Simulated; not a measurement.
O in space group I4_1/amd (No. 141; O on 4a) at seven volumes, PBE (plane waves, PAW), shape and atoms relaxed at each. One row is withheld.

```tsv
V (Å³/atom)	P (GPa)
7.969	12.27
8.231	7.45
8.494	3.41
8.757	0.02
9.019	-2.82
9.282	-5.10
9.545	?
```

Fit the shown pressures and predict the withheld one.

P = (3/2)B₀(x^(7/2) − x^(5/2))[1 + (3/4)(B′ − 4)(x − 1)] with x = (V₀/V)^(2/3). Least squares on the six rows gives V₀ = 8.759 Å³/atom, B₀ = 102 GPa, B′ = 5.05. At V = 9.545, x = 0.9443 and P = -7.06 GPa. The run itself gave -6.94 GPa.

The cell is a constructed one: a structure type filled with these elements; neither database checked (COD, Materials Project) lists it. It is not the usual solid phase (space group No. 12). The PBE relaxation kept the symmetry of its start; whether a distortion lowers the energy is not shown. The workflow began spin-polarised and lost its moments. The substance is a gas or liquid at ambient conditions. This cell holds no O₂ molecules: it is a β-Sn-type network in which each atom has four equal nearest neighbours, so its stiffness says nothing about real, molecular solid oxygen.

Potentials: the later of the program's two PAW sets.
